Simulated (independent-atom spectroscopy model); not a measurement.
X-ray reflectivity of Be / GaN / MoSe₂ / SiC

Model calculation of the specular X-ray reflectivity by Parratt recursion with Névot-Croce roughness and Henke factors; no beam divergence or background; θ is the grazing angle of incidence, not 2θ. Photon energy 6930.3 eV; layers from the top.

```
layer  density (g/cm³)  thickness (nm)  roughness of its top (nm)
   Be             1.77            5.32                        0.6
  GaN             5.59            17.2                       0.26
MoSe₂             6.09              31                       0.13
  SiC             3.21       substrate                       0.56
```

| θ (°) | log₁₀ R |
| --- | --- |
| 0.07 | 0.00 |
| 0.09 | 0.00 |
| 0.11 | 0.00 |
| 0.13 | 0.00 |
| 0.15 | 0.00 |
| 0.17 | -0.01 |
| 0.19 | -0.01 |
| 0.21 | -0.01 |
| 0.23 | -0.01 |
| 0.25 | -0.01 |
| 0.27 | -0.02 |
| 0.29 | -0.02 |
| 0.31 | -0.03 |
| 0.33 | -0.04 |
| 0.35 | -0.07 |
| 0.37 | -0.14 |
| 0.39 | -0.57 |
| 0.41 | -0.99 |
| 0.43 | -1.59 |
| 0.45 | -1.33 |
| 0.47 | -1.31 |
| 0.49 | -1.96 |
| 0.51 | -1.98 |
| 0.53 | -1.71 |
| 0.55 | -1.95 |
| 0.57 | -2.88 |
| 0.59 | -2.58 |
| 0.61 | -2.15 |
| 0.63 | -2.27 |
| 0.65 | -2.92 |
| 0.67 | -2.75 |
| 0.69 | -2.25 |
| 0.71 | -2.19 |
| 0.73 | -2.47 |
| 0.75 | -2.88 |
| 0.77 | -2.54 |
| 0.79 | -2.33 |
| 0.81 | -2.44 |
| 0.83 | -2.88 |
| 0.85 | -3.04 |
| 0.87 | -2.64 |
| 0.89 | -2.54 |
| 0.91 | -2.74 |
| 0.93 | -3.10 |
| 0.95 | -2.91 |
| 0.97 | -2.65 |
| 0.99 | -2.65 |
| 1.01 | -2.91 |
| 1.03 | -3.26 |
| 1.05 | -3.10 |
| 1.07 | -2.91 |
| 1.09 | -2.98 |
| 1.11 | -3.34 |
| 1.13 | -3.70 |
| 1.15 | -3.35 |
| 1.17 | -3.16 |
| 1.19 | -3.24 |
| 1.21 | -3.59 |
| 1.23 | -3.84 |
| 1.25 | -3.53 |

The reflectivity stays below one half from 0.39° on. Away from its ends the grid shows 10 minima deeper than 0.02 in log₁₀ R, and log₁₀ R is -3.5 at 1.25°.
